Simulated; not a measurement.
Starting cell, hypothetical AlRu$_{2}$C (space group P6_3/mmc):

```
CELL_PARAMETERS angstrom
      2.90336     0.00000     0.00000
     -1.45168     2.51438     0.00000
      0.00000     0.00000    26.73394
ATOMIC_POSITIONS crystal
  Al 0.66667 0.33333 0.12500
  Al 0.66667 0.33333 0.62500
  Al 0.33333 0.66667 0.37500
  Al 0.33333 0.66667 0.87500
  Ru 0.33333 0.66667 0.20245
  Ru 0.33333 0.66667 0.70245
  Ru 0.66667 0.33333 0.29755
  Ru 0.66667 0.33333 0.79755
  Ru 0.66667 0.33333 0.45245
  Ru 0.66667 0.33333 0.95245
  Ru 0.33333 0.66667 0.04755
  Ru 0.33333 0.66667 0.54755
  C  0.00000 0.00000 0.25000
  C  0.00000 0.00000 0.75000
  C  0.00000 0.00000 0.00000
  C  0.00000 0.00000 0.50000
```

The atoms are displaced by Q × the pattern below (from a DFPT mode at A = (0.0, 0.0, 0.5), largest move 1; Q in Å), at fixed cell. It is one choice among 4 degenerate patterns. (q is in reciprocal vectors of the primitive cell; the cell shown is doubled to hold the pattern.)

| atom | x | y | z |
|---|---|---|---|
| Al1 | 0.000 | -0.021 | 0.000 |
| Al2 | 0.000 | 0.021 | 0.000 |
| Al3 | 0.000 | -0.089 | 0.000 |
| Al4 | 0.000 | 0.089 | 0.000 |
| Ru5 | 0.000 | -0.047 | 0.000 |
| Ru6 | 0.000 | 0.047 | 0.000 |
| Ru7 | 0.000 | -0.043 | 0.000 |
| Ru8 | 0.000 | 0.043 | 0.000 |
| Ru9 | 0.000 | -0.025 | 0.000 |
| Ru10 | 0.000 | 0.025 | 0.000 |
| Ru11 | 0.000 | 0.031 | 0.000 |
| Ru12 | 0.000 | -0.031 | 0.000 |
| C13 | 0.000 | 1.000 | 0.000 |
| C14 | 0.000 | -1.000 | 0.000 |
| C15 | 0.000 | -0.620 | 0.000 |
| C16 | 0.000 | 0.620 | 0.000 |

All values below come from PBE (plane waves to 420 eV, PAW, scalar-relativistic). k mesh 18×18×2 (Γ-centred), Fermi-Dirac smearing 0.05 eV. With partly filled bands, energies and forces of such displacements shift with the k mesh and the smearing. AlRu2C is run without spin polarisation. AlRu2C was placed on the given prototype; in this space group it isn't among the measured cells at hand, so it is a hypothetical phase, unless it forms under other conditions. AlRu2C was relaxed with its symmetry unable to fall.

At one point of the scan the forces (eV/Å) are:

```tsv
atom	Fx	Fy	Fz
Al1	0.000	-0.039	-0.024
Al2	0.000	0.067	-0.038
Al3	0.000	-0.247	0.036
Al4	0.000	0.217	0.027
Ru5	0.000	-0.355	-0.176
Ru6	0.000	0.707	-0.301
Ru7	0.000	-0.672	0.283
Ru8	0.000	0.315	0.160
Ru9	0.000	-0.334	-0.112
Ru10	0.000	0.195	-0.081
Ru11	0.000	0.390	0.125
Ru12	0.000	-0.257	0.101
C13	0.000	1.308	-0.118
C14	0.000	-1.302	0.142
C15	0.000	-0.761	-0.042
C16	0.000	0.767	0.018
```

**Question.** Which point is it?
(A) Q = -0.120 Å
(B) Q = -0.090 Å
(C) Q = -0.180 Å
(D) Q = -0.030 Å

**Answer.** C, Q = -0.180 Å

(For displaced atoms, the force is minus the slope of the energy, and its curvature is a force constant, which sets phonon frequencies.)
